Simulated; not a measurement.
RbS in space group Immm (No. 71; Rb on 4j, S on 4g) at seven volumes, PBEsol (plane waves, PAW), shape and atoms relaxed at each. One row is withheld.

| V (Å³/atom) | P (GPa) |
|---|---|
| 32.768 | 1.86 |
| 33.849 | 1.14 |
| 34.929 | 0.52 |
| 36.009 | 0.00 |
| 37.090 | ? |
| 38.170 | -0.79 |
| 39.250 | -1.08 |

Q: Fit the shown pressures and predict the withheld one.

A: P = (3/2)B₀(x^(7/2) − x^(5/2))[1 + (3/4)(B′ − 4)(x − 1)] with x = (V₀/V)^(2/3). Least squares on the six rows gives V₀ = 36.021 Å³/atom, B₀ = 15.6 GPa, B′ = 4.92. At V = 37.090, x = 0.9807 and P = -0.42 GPa. The run itself gave -0.43 GPa.

The workflow started from a Materials Project entry (that database holds measured and hypothetical structures alike); the Crystallography Open Database copy checked does not list it. COD files the formula under space group No. 166, 225, so this cell is another polymorph or a model. Its standing as an ambient phase is unchecked. The cell was relaxed with PBEsol under the symmetry of its start; its stability against distortions is not shown here.

Potentials: the later of the program's two PAW sets.
